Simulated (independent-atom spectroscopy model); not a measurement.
## X-ray reflectivity of Pd / C / VO₂ / SrTiO₃

Calculated: specular X-ray reflectivity by Parratt recursion with Névot-Croce roughness and Henke factors; no beam divergence or background; θ is the grazing angle of incidence, not 2θ. Photon energy 8047.8 eV; layers from the top.

```
 layer  density (g/cm³)  thickness (nm)  roughness of its top (nm)
    Pd            11.65             6.9                        0.4
     C             1.98            10.9                       0.76
   VO₂             4.19            1.66                       0.55
SrTiO₃             5.12       substrate                       0.55
```

(θ (°), log₁₀ R): (0.100, -0.02), (0.150, -0.03), (0.200, -0.04), (0.250, -0.06), (0.300, -0.08), (0.350, -0.13), (0.400, -0.23), (0.450, -0.39), (0.500, -0.54), (0.550, -0.69), (0.600, -0.92), (0.650, -1.32), (0.700, -1.94), (0.750, -2.50), (0.800, -2.57), (0.850, -2.59), (0.900, -2.45), (0.950, -2.27), (1.000, -2.21), (1.050, -2.28), (1.100, -2.46), (1.150, -2.69), (1.200, -2.92), (1.250, -3.11), (1.300, -3.34), (1.350, -3.65), (1.400, -3.78), (1.450, -3.60), (1.500, -3.44), (1.550, -3.42), (1.600, -3.50), (1.650, -3.62), (1.700, -3.69), (1.750, -3.73), (1.800, -3.84), (1.850, -4.08), (1.900, -4.35), (1.950, -4.39), (2.000, -4.32), (2.050, -4.35), (2.100, -4.49), (2.150, -4.57), (2.200, -4.50), (2.250, -4.48), (2.300, -4.57), (2.350, -4.77), (2.400, -4.91), (2.450, -4.91), (2.500, -4.92), (2.550, -5.05)

The reflectivity stays below one half from 0.45° on. Away from its ends the grid shows 4 minima deeper than 0.02 in log₁₀ R, and log₁₀ R is -5.1 at 2.55°.
